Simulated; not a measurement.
A starting guess for AlB$_{2}$W$_{2}$:

```xyz
5
Lattice="1.5096 -5.7070 0.0000 1.5096 5.7070 0.0000 0.0000 0.0000 2.9902" Properties=species:S:1:pos:R:3 pbc="T T T"
Al     0.0000     0.0000     0.0000
W      1.5096     1.6771     1.4951
W      1.5096    -1.6771     1.4951
B      1.5096     3.3581     0.0000
B      1.5096    -3.3581     0.0000
```

**Question.** What pressure and largest force component does plane-wave PAW r²SCAN find here?

**Answer.** 28.5 GPa and 1.93 eV/Å.

**Question.** Cell and atoms are relaxed under the start's symmetry. What changes?

**Answer.** The volume grows by 7.5 % and the energy changes by -84 meV/atom; space group Cmmm. Structure at the end of this first relaxation, on a coarse k-mesh:
```xyz
5
Lattice="1.5375 -5.7705 0.0000 1.5375 5.7705 0.0000 0.0000 0.0000 3.1220" Properties=species:S:1:pos:R:3 pbc="T T T"
Al     0.0000     0.0000     0.0000
W      1.5375     1.6580     1.5610
W      1.5375    -1.6580     1.5610
B      1.5375     3.4010     0.0000
B      1.5375    -3.4010     0.0000
```

The start of the workflow was typed in or built on a structure type; neither database checked (COD, Materials Project) lists it. Whether it is the stable phase at ambient conditions was not checked. The cell was relaxed with r²SCAN under the symmetry of its start; whether a distortion lowers the energy is not shown. The run is not spin-polarised. Scalar-relativistic: spin–orbit coupling is off unless named, which matters more the heavier the elements.

Potentials: the earlier of the program's two PAW sets. The files were generated under PBE; for other functionals the program regenerates the frozen cores, and for LDA and PBEsol the local potential too.
